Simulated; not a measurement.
Input file of a DFT run on Gd3InN with the program:

```yaml
crystal:
  lattice:
    - [4.8595035578, 0.0, 0.0]
    - [0.0, 4.8595035578, 0.0]
    - [0.0, 0.0, 4.8595035578]
  atoms:
    - { symbol: Gd, position: [0.0, 0.5, 0.5], spin: 7.6 }
    - { symbol: Gd, position: [0.5, 0.0, 0.5], spin: 7.6 }
    - { symbol: Gd, position: [0.5, 0.5, 0.0], spin: 7.6 }
    - { symbol: In, position: [0.0, 0.0, 0.0] }
    - { symbol: "N", position: [0.5, 0.5, 0.5] }
basis:
  ecutwfc: 420
  ecutrho_ratio: 4
kpoints:
  mp_grid: { grid: [6, 6, 6] }
hamiltonian:
  xc: pbesol
scf:
  occupations: { method: gaussian, width: 0.05 }
output:
  forces: true
  stress: true
  eigenvalues: true
  populations: true
magnetization:
  spin_polarized: true
```

Launched as:
```sh
dft run input.yaml --threads 4 --pin off --max-ram 8192MiB --backend cpu --events-out ev --progress --plain --runs-dir out
```

The start was a prototype's sites filled with these elements; the Crystallography Open Database holds the compound in this structure.

Task: What will the run give?

Result: Pressure -2.3 GPa, gap on the mesh zero (metallic), site spin moments Gd 6.90; In -0.08; N -0.07 μB (PBEsol, scalar-relativistic).

Task: About how long does the run take on 4 threads of Arm Neoverse V1, with other jobs on the host, and how much memory does it need?

Result: About 10 s, with a peak of 0.62 GiB.

The output:

```
Gd: projections on atomic orbitals take those of the free atom [Kr 4d10] 4f7 5s2 5p6 5d1 6s2, of charge +0.00 (hamiltonian.pseudopotentials.projection_atoms); the dataset's partial waves leave at most 2.5e-4 of an orbital's norm unspanned inside its sphere
Pseudopotentials: kind: paw
Pseudopotential: Gd, paw, valence charge 18, recommended cutoff 420 eV (normal), Gd.paw
Pseudopotential: In, paw, valence charge 13, recommended cutoff 420 eV (normal), In.paw
Pseudopotential: N, paw, valence charge 5, recommended cutoff 420 eV (normal), N.paw
Crystal: 5 atoms, lattice volume = 114.756 Å³
Basis set: ecut = 420 eV, 2205 PW (Γ), exchange–correlation on 72×72×72 points (8 copies of the dense FFT grid, shifted against one another)
Bands: 57, of which v1, the nominal top of the filled ones, is band 36 counted from 1 (35 counted from 0)
Symmetry: 48 space group operations
Space group: Pm-3m (ITA 221), of the structure as read, at distance tolerance 4.9e-5 Å
Magnetic group: BNS 221.92 (UNI 1594), of the structure as read, at distance tolerance 4.9e-5 Å
k-points: 20 of 216
Initial density: superposition of atomic densities (chi_scale 0.1, normalization cell, long waves kept (reshape's long-wave potential 0.01 eV rms))
Starting moments: Σ|m| = 22.8 μB on 3 of 5 sites
Initial wavefunctions: pseudopotential atomic-orbital guess
Functional: x = pbesol(κ = 0.804, μ = 0.12346), c = pbesol(β = 0.046)
iter 1 solved again at ethr=1.62e-3 eV; its pass at ethr=3.10e-3 eV (dr2=1.16e0 eV) is discarded
```

SCF trace (energy estimate counted from the last row):
```
iteration   ΔE (eV)  density residual (eV)  M (μB)
        1     0.512                 1.17e0  21.257
        2     0.554                5.85e-1  21.256
        3     0.083                7.11e-2  21.380
        4  -7.0e-04                6.87e-2  21.576
        5  -4.8e-04                6.30e-3  21.612
        6  -4.3e-04                2.31e-3  21.634
        7  -3.3e-05                1.90e-4  21.634
        8  -2.1e-05                1.60e-5  21.634
        9  -2.0e-06                5.45e-6  21.633
       10  -1.0e-06                2.20e-6  21.633
       11     0.000                1.82e-7  21.633
       12     0.000                5.10e-9  21.633
       13     0.000               6.71e-10  21.633
```

```
SCF 1 converged in 13 iterations: F = -33592.997851 eV  dr2 = 6.71e-10
SCF converged after 13 iterations
Magnetization: 21.6333 μB (46.8166 up, 25.1834 down)
Absolute magnetization: 21.9619 μB (∫|ρ↑−ρ↓|, with the PAW one-centre terms)
Per-site moments (μB) at R_I (Å): [(6.89908, 1.00227), (6.89908, 1.00227), (6.89908, 1.00227), (-0.07637, 1.41743), (-0.07077, 1.00227)]
Free energy (F): -33592.997851 eV
E sigma→0 (E₀):  -33592.996806 eV
Entropy (-TS):   -0.002091 eV (-0.418 meV/atom)
Fermi energy:    13.550079 eV
--- Per-component energies (eV) ---
  E_band       = 29.522133
  E_kinetic    = 1588.411199
  E_local      = -7191.092975  (includes V_loc(G=0)·N_el)
  E_nonlocal   = 1285.599795
  E_hartree    = 2960.444432
  E_xc         = -971.315999
  E_vxc        = -937.626420  (∫ρ·V_xc dr)
  E_paw        = -23244.999615  (= ΣΔE_a)
  E_vpaw       = -636.656916  (= ΣTr[D̂ρ^β])
  E_aug_tail   = 0.000116  (compensation charges beyond the density's cutoff)
  E_ewald      = -8022.290227
  E_core_change = 2.247514  (= ΣΔE_core)
  E_smearing   = -0.002091  (= −TS)
--- Forces (eV/Å), atoms counted from 1 ---
  atom   1  Gd     0.00000000     0.00000000     0.00000000
  atom   2  Gd     0.00000000     0.00000000     0.00000000
  atom   3  Gd     0.00000000     0.00000000     0.00000000
  atom   4  In     0.00000000     0.00000000     0.00000000
  atom   5  N      0.00000000     0.00000000     0.00000000
--- Stress (GPa, compression-positive) ---
       -2.321807       0.000000       0.000000
        0.000000      -2.321807       0.000000
        0.000000       0.000000      -2.321807
  P = ⅓ Tr σ = -2.3218 GPa (-23.218 kbar)
--- Band table (eV; the first three rows and the last of 40) ---
  k-point 0 ↑: bands = ["-31.5421", "-31.4212", "-31.4212", "-9.3645", "-9.3645", "-9.3645", "-8.8654", "-8.8654", "-8.8654", "-8.6039", "-8.6039", "-8.6039", "-0.7454", "-0.1724", "-0.1724", "-0.1724", "-0.1623", "-0.1623", "6.9469", "8.7554", "8.7554", "8.7554", "8.8895", "8.9136", "8.9136", "8.9136", "8.9301", "8.9301", "8.9301", "9.0125", "9.0125", "9.0125", "9.0324", "9.0324", "9.0324", "9.0508", "9.0508", "9.0703", "9.0703", "9.0703", "11.8260", "11.8260", "11.8260", "12.2611", "12.2611", "12.4686", "12.4686", "12.4686", "14.9729", "14.9729", "14.9729", "16.4171", "16.4171", "16.4171", "16.8842", "17.9623", "17.9623"]
  k-point 1 ↑: bands = ["-31.5349", "-31.4283", "-31.4211", "-9.3369", "-9.3369", "-9.3316", "-8.8760", "-8.8760", "-8.8702", "-8.6776", "-8.6247", "-8.6247", "-0.5874", "-0.1722", "-0.1683", "-0.1683", "-0.1589", "-0.1577", "7.1425", "8.7256", "8.7670", "8.7670", "8.8966", "8.9136", "8.9191", "8.9191", "8.9313", "8.9313", "8.9344", "9.0049", "9.0081", "9.0081", "9.0305", "9.0305", "9.0376", "9.0401", "9.0507", "9.0617", "9.0617", "9.0638", "11.1662", "11.6089", "11.6089", "11.9946", "12.5370", "12.5571", "12.6120", "12.6120", "14.4331", "14.9237", "14.9237", "16.1601", "16.9679", "16.9679", "17.4757", "17.9545", "18.8125"]
  k-point 2 ↑: bands = ["-31.5165", "-31.4466", "-31.4210", "-9.2706", "-9.2706", "-9.2319", "-8.9095", "-8.9095", "-8.8798", "-8.8568", "-8.6651", "-8.6651", "-0.2539", "-0.1716", "-0.1600", "-0.1600", "-0.1520", "-0.1485", "7.6405", "8.6282", "8.7934", "8.7934", "8.9164", "8.9202", "8.9288", "8.9288", "8.9380", "8.9380", "8.9460", "8.9884", "8.9982", "8.9982", "9.0060", "9.0203", "9.0203", "9.0465", "9.0465", "9.0506", "9.0510", "9.0567", "10.2302", "10.9681", "11.3592", "11.3592", "12.5911", "12.5911", "12.7620", "13.2681", "14.5390", "15.4004", "15.4004", "15.6609", "17.1874", "17.2643", "17.3722", "17.3722", "18.1709"]
--- Löwdin populations: 5 sites ---
  site symbol       q [e]    m [muB]
     0     Gd     17.5748     7.2785
     1     Gd     17.5748     7.2785
     2     Gd     17.5748     7.2785
     3     In     13.6099    -0.1380
     4      N      5.5777    -0.0703
```

Without a U the 4f levels of Gd lie too near the Fermi level, so their share of the states there, and what hangs on it, is overstated. No spin–orbit coupling, a notable omission for heavy elements. Site moments are of spin, integrated over atomic spheres. No antiparallel order was tried.
